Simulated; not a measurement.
## Is this Sn2As stable against decomposition?

These are results of DFT PBE, scalar-relativistic, plane waves, PAW, not measurements. Settings: cutoff 420 eV, Γ-centred meshes spaced at most about 0.3 Å⁻¹, and about 0.25 Å⁻¹ or finer for metals (2π included), Gaussian smearing. No spin polarisation.

Energies over the elements count from the elements' standard structures at the same level, with no fitted energy shifts. The references include grey tin.

Temperature and zero-point effects are left out. In Sn2As Fm-3m, Sn4As3 R-3m an odd number of electrons in the primitive cell allows no gap without spin; a larger cell or a magnetic state could open one. The reference form of As is held partly by dispersion forces, which this level lacks.

The competitors are the elements and 4 reference phases of this chemical system (from databases or known types: Sn3As, Sn3As4, Sn4As3, SnAs), relaxed at the same level; other known phases may be missing.

The candidate was reached from: K2Te type (Fm-3m).

```
Sn As
1.0
     0.00000    3.51591    3.51591
     3.51591    0.00000    3.51591
     3.51591    3.51591    0.00000
Sn As
2 1
Direct
  0.25000 0.25000 0.25000
  0.75000 0.75000 0.75000
  0.00000 0.00000 0.00000
```

Question: Is it stable, and against what?

Answer: Not stable. Its formation energy is 0.185 eV/atom. The lowest competing mixture at this composition is this:

| phase | space group | source | share of atoms | ΔE_f (eV/atom) |
| --- | --- | --- | --- | --- |
| Sn | - | element | 0.2222 | 0.000 |
| Sn4As3 | R-3m (No. 166) | COD | 0.7778 | -0.074 |

The mixture lies at -0.058 eV/atom, and the candidate lies 0.24 eV/atom above it. The candidate matches no cell in the subsets of the Crystallography Open Database and the Materials Project at hand. The margin is far too high for a likely synthesis. It has the anti-fluorite type.
